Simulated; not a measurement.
An input:

Input:
```yaml
crystal:
  lattice:
    - [3.0007589095, 0.0, 0.0]
    - [0.0, 3.0007589095, 0.0]
    - [0.0, 0.0, 3.0007589095]
  atoms:
    - { symbol: Al, position: [0.5, 0.5, 0.5] }
    - { symbol: Rh, position: [0.0, 0.0, 0.0] }
kpoints:
  mp_grid: { grid: [10, 10, 10] }
  band_path:
    path:
      - [[0.0, 0.0, 0.0], [0.0, 0.5, 0.0], [0.5, 0.5, 0.0], [0.0, 0.0, 0.0], [0.5, 0.5, 0.5], [0.0, 0.5, 0.0]]  # Γ-X-M-Γ-R-X
      - [[0.5, 0.5, 0.5], [0.5, 0.5, 0.0]]  # R-M
    npoints: 12
basis: { xc_grid: 2 }
hamiltonian:
  xc: pbe
  pseudopotentials: { paw: { folder: ./paw }, kind: paw_fr }
magnetization: { noncollinear: true, spin_orbit: true }
scf:
  n_extra_bands: 12
  convergence: { dr2_threshold: 0.0000000001 }
  occupations: { method: gaussian, width: 0.05 }
output: { eigenvalues: true }
```

Task: How many symmetry operations and irreducible k-points will the run report?

Result: 48 operations, 56 of 1000 k-points.

Task: With a cutoff of 420 eV, how many plane waves at Γ?

Result: 515.

It took about 26 core-seconds (a rough figure) on shared server cores.

Space group Pm-3m (CsCl type). The cell is a constructed one: a structure type filled with these elements; the Crystallography Open Database copy checked does not list it. Whether it is the stable phase at ambient conditions was not checked. Symmetry was held in the PBE relaxation; whether a distortion lowers the energy is not shown. No spin polarisation was allowed.

Potentials: the earlier of the program's two PAW sets.

The program is a plane-wave DFT code.
